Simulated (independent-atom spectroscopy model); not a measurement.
Data sheet for BaTiO₃ from an independent-atom model

Density 6.02 g/cm³ (nominal value); formula mass 233 g/mol; mass fractions Ba 58.9 %, Ti 20.5 %, O 20.6 %.

**X-ray optical constants.** Calculated from Henke scattering factors for independent atoms, n = 1 − δ + iβ; rough below about 100 eV and near edges. The attenuation length counts photoabsorption alone, and no critical angle is given where β exceeds 0.3 δ.

```csv
hν (eV),δ,β,attenuation length (μm),critical angle (°)
232,1.046e-02,1.851e-03,0.230,8.29
392.4,3.399e-03,7.952e-04,0.316,4.72
1820,3.090e-04,7.188e-05,0.754,1.42
2293.2,1.975e-04,3.296e-05,1.31,1.14
3460,8.597e-05,7.860e-06,3.63,0.751
4510.8,4.883e-05,3.004e-06,7.28,0.566
8047.8,1.678e-05,1.819e-06,6.74,0.332
9251.7,1.281e-05,1.094e-06,9.75,0.290
17479.3,3.583e-06,1.005e-07,56.2,0.153
```

The total electron density is 1.59 per Å³.

**Electron mean free paths.** Calculated: TPP-2M for λ, Dirac partial waves of free atoms for elastic scattering, and the effective attenuation length L = λ(1 − 0.738 ω), ω being the single-scattering albedo. The TPP-2M gap parameter is 3.2 eV. Both formulas are extrapolated above 2 keV.

TPP-2M valence count per formula unit: 24; free-electron plasmon energy 22.7 eV.

```csv
energy (eV),inelastic λ (nm),elastic (nm),transport (nm),albedo,attenuation length (nm)
969,1.86,0.812,5.83,0.242,1.53
1000,1.90,0.827,6.06,0.239,1.57
1200,2.19,0.925,7.68,0.222,1.83
1400,2.46,1.02,9.38,0.208,2.08
1480,2.57,1.05,10.1,0.203,2.18
2000,3.26,1.27,15.2,0.177,2.83
3000,4.51,1.66,26.8,0.144,4.03
5000,6.87,2.35,56.8,0.108,6.32
```

**X-ray fluorescence.** Simulated primary fluorescence of a thick homogeneous sample (Sherman equation, xraylib cascade cross sections); no secondary enhancement or detector response. Only a fixed set of main lines is modelled (Kα, Kβ; from Sc Lℓ, Lη, Lα, Lβ1-4,6,15, Lγ1-3; from Gd Mα and Mβ, which are rough), and Siegbahn partners within 80 eV are merged at their weighted mean. Lines under 1 keV or 0.3 % are left out.

Conditions: 17.479 keV photons, incidence 60°, take-off 40° from the surface.

```
energy (keV)  assignment  relative intensity  depth (μm)
       3.954       Ba Lℓ                 2.8         3.2
       4.331       Ba Lη                 1.4         4.0
       4.465    Ba Lα1,2                95.3         4.3
       4.509    Ti Kα1,2               100.0         4.4
       4.827      Ba Lβ1                67.1         5.2
       4.897    Ba Lβ3,4                40.5         5.3
       4.932    Ti Kβ1,3                16.0         5.4
       4.994      Ba Lβ6                0.65         3.4
       5.157   Ba Lβ2,15                12.6         3.6
       5.531      Ba Lγ1                 4.9         2.3
       5.804    Ba Lγ2,3                 3.6         2.1
```

The depth is the 1/e sampling depth of each line in this geometry.

**Photoelectron survey.** Simulated survey. Each area is atoms × Dirac-Hartree-Slater cross section × dipole angular factor (unpolarised light) × TPP-2M mean free path, with flat transmission and tabulated elemental binding energies, so there are no chemical shifts. The TPP-2M gap parameter is 3.2 eV. At this photon energy non-dipole terms are ignored and TPP-2M is extrapolated. Listed are full shells bound by more than 14 eV, with kinetic energy above 150 eV and area above 1 % of the strongest (a doublet is listed only if both partners pass the cuts on binding and kinetic energy, and then whole if its stronger partner passes 1 %); Auger lines and the 2s levels of N, O and F are left out, and shallow levels are bands in real solids.

Conditions: photon energy 9251.7 eV, 60° between source and analyser.

Peaks as binding energy (eV) (assignment, relative intensity): 58.7 (Ti 3s, 1.0), 89.9 (Ba 4d5/2, 1.7), 92.6 (Ba 4d3/2, 1.3), 178.6 (Ba 4p3/2, 6.4), 192.0 (Ba 4p1/2, 3.8), 253.5 (Ba 4s, 5.2), 453.8 (Ti 2p3/2, 1.8), 460.2 (Ti 2p1/2, 0.95), 532.0 (O 1s, 5.4), 560.9 (Ti 2s, 7.0), 780.5 (Ba 3d5/2, 8.7), 795.7 (Ba 3d3/2, 6.4), 1063.0 (Ba 3p3/2, 28.8), 1137.0 (Ba 3p1/2, 16.7), 1293.0 (Ba 3s, 20.2), 4966.0 (Ti 1s, 54.9), 5247.0 (Ba 2p3/2, 100.0), 5624.0 (Ba 2p1/2, 54.5), 5989.0 (Ba 2s, 44.2).
